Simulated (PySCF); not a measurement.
## H5AlO (SMILES O.[AlH3]): values from several kinds of calculation

| quantity | value | level | conditions |
|---|---|---|---|
| dipole moment | 4.50 D | r2SCAN/def2-TZVPD, PySCF | [1] |
| dipole moment | 4.49 D | ωB97X/def2-TZVPD, PySCF | [1] |
| highest occupied level | -6.64 eV | r2SCAN/def2-TZVPD, PySCF | [1] |
| highest occupied level | -10.08 eV | ωB97X/def2-TZVPD, PySCF | [1] |
| mean static polarisability | 42.4 bohr³ | r2SCAN/def2-TZVPD, PySCF | [1] |
| mean static polarisability | 41.8 bohr³ | ωB97X/def2-TZVPD, PySCF | [1] |
| orbital gap | 5.43 eV | r2SCAN/def2-TZVPD, PySCF | [1] |
| orbital gap | 10.82 eV | ωB97X/def2-TZVPD, PySCF | [1] |

[1] gas phase, geometry TPSSh-D3(BJ)/def2-TZVP.

Levels differ between rows, so values are not all on one footing.
